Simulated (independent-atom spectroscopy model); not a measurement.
**Angle-resolved photoemission from 2.1 nm TiSi₂ on InP**

Simulated: angle-resolved photoelectron peak ratio of a uniform film on a substrate, with effective attenuation lengths from TPP-2M inelastic mean free paths (nominal band gaps) corrected for elastic scattering by the single-scattering albedo, Dirac-Hartree-Slater cross sections, magic-angle geometry in the dipole approximation. Angles are from the surface normal. Film TiSi₂ (3.68 g/cm³) on InP (4.81 g/cm³), photon energy 1253.6 eV, peaks Ti 2p3/2 (film) and In 3d5/2 (substrate).

Attenuation lengths: 1.53 nm for the film peak in the film, 1.55 nm for the substrate peak in the film and 1.61 nm in the substrate.

The ratio is R = R∞·[1 − exp(−d/(L_f cos θ))]/exp(−d/(L_s cos θ)), with L_f and L_s the first two lengths and R∞ = 0.4009 the ratio of the bulk signals, which holds the third.

| emission angle (°) | film/substrate ratio |
| --- | --- |
| 0 | 1.16 |
| 10 | 1.19 |
| 20 | 1.30 |
| 30 | 1.52 |
| 40 | 1.96 |
| 45 | 2.33 |
| 50 | 2.91 |
| 55 | 3.87 |
